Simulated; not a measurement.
A starting guess for Li₂O:

```
CELL_PARAMETERS angstrom
      0.00000     2.30500     2.30500
      2.30500     0.00000     2.30500
      2.30500     2.30500     0.00000
ATOMIC_POSITIONS crystal
  O  0.00000 0.00000 0.00000
  Li 0.25000 0.25000 0.25000
  Li 0.75000 0.75000 0.75000
```

### Question
What pressure does plane-wave PAW r²SCAN find here?

### Answer
-2.0 GPa.

### Question
Cell and atoms are relaxed under the start's symmetry. What changes?

### Answer
The volume shrinks by 2.4 % and the energy changes by -1 meV/atom; space group Fm-3m. Structure at the end of this first relaxation, on a 9×9×9 k-mesh:
```
CELL_PARAMETERS angstrom
      0.00000     2.28637     2.28637
      2.28637     0.00000     2.28637
      2.28637     2.28637     0.00000
ATOMIC_POSITIONS crystal
  O  0.00000 0.00000 0.00000
  Li 0.25000 0.25000 0.25000
  Li 0.75000 0.75000 0.75000
```

Symmetry was held in the r²SCAN relaxation.

Potentials: the later of the program's two PAW sets.
